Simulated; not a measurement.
Relaxed free-standing sheet of Ba$_{2}$Hg:

```yaml
crystal:
  lattice:
    - [4.12892, 0.00000, 0.00000]
    - [0.00000, 4.12892, 0.00000]
    - [0.00000, 0.00000, 33.81091]
  periodic: [true, true, false]
  atoms:
    - { symbol: Ba, position: [0.00000, 0.00000, 0.44174] }
    - { symbol: Hg, position: [0.50000, 0.50000, 0.50000] }
    - { symbol: Ba, position: [0.00000, 0.00000, 0.55826] }
```

The calculation used DFT PBE+D3(BJ), scalar-relativistic, plane waves, PAW. Cutoff 420 eV; k points 10×10×1 on the computed 3-atom cell (Γ-centred); Gaussian smearing, width 0.10 eV; no spin polarisation. No periodic images along c.

Q: What do its bands look like near the Fermi level?

A: Path Γ–X–S–Y–Γ–S, 16 steps a segment, one row in 4; levels in eV from the Fermi level, bands counted among those of the PAW valence electrons:

```
k (1/Å)  point  band 18  band 19  band 20  band 21  band 22  band 23
  0.000      Γ    -5.44    -1.87    -0.16     0.56     0.60     0.63
  0.190           -5.30    -1.61    -0.24     0.62     0.67     0.82
  0.380           -4.96    -0.96    -0.58     0.73     0.81     0.97
  0.571           -4.56    -1.08    -0.12     0.74     0.85     1.01
  0.761      X    -4.36    -1.33     0.60     0.68     0.71     1.05
  0.951           -4.33    -1.14     0.38     0.53     0.92     0.95
  1.141           -4.24    -0.80    -0.19    -0.17     1.23     1.38
  1.331           -4.11    -0.74    -0.73    -0.61     1.46     1.66
  1.522      S    -4.04    -0.93    -0.79    -0.79     1.64     1.77
  1.712           -4.11    -0.74    -0.73    -0.61     1.46     1.66
  1.902           -4.24    -0.80    -0.19    -0.17     1.23     1.38
  2.092           -4.33    -1.14     0.38     0.53     0.92     0.95
  2.283      Y    -4.36    -1.33     0.60     0.68     0.71     1.05
  2.473           -4.56    -1.08    -0.12     0.74     0.85     1.01
  2.663           -4.96    -0.96    -0.58     0.73     0.81     0.97
  2.853           -5.30    -1.61    -0.24     0.62     0.67     0.82
  3.043      Γ    -5.44    -1.87    -0.16     0.56     0.60     0.63
  3.312           -5.18    -1.38    -0.19     0.66     0.76     0.89
  3.582           -4.64    -0.45     0.17     0.18     0.51     1.04
  3.850           -4.20    -0.58    -0.52    -0.51     1.09     1.44
  4.120      S    -4.04    -0.93    -0.79    -0.79     1.64     1.77
```

Band gap: none (metal or semimetal).

Spin-orbit coupling is left out, which matters for the bands of heavy elements.

The PBE+D3(BJ) single point behind this (3 atoms in its input) took 48 s on 2 threads of Arm Neoverse V2, with a peak memory of 1 GiB. Command: `dft run input.yaml --threads 2 --pin off --max-ram 5632MiB --backend cpu --events-out ev --progress --plain --runs-dir out`. The host was shared, and the program was a development build.
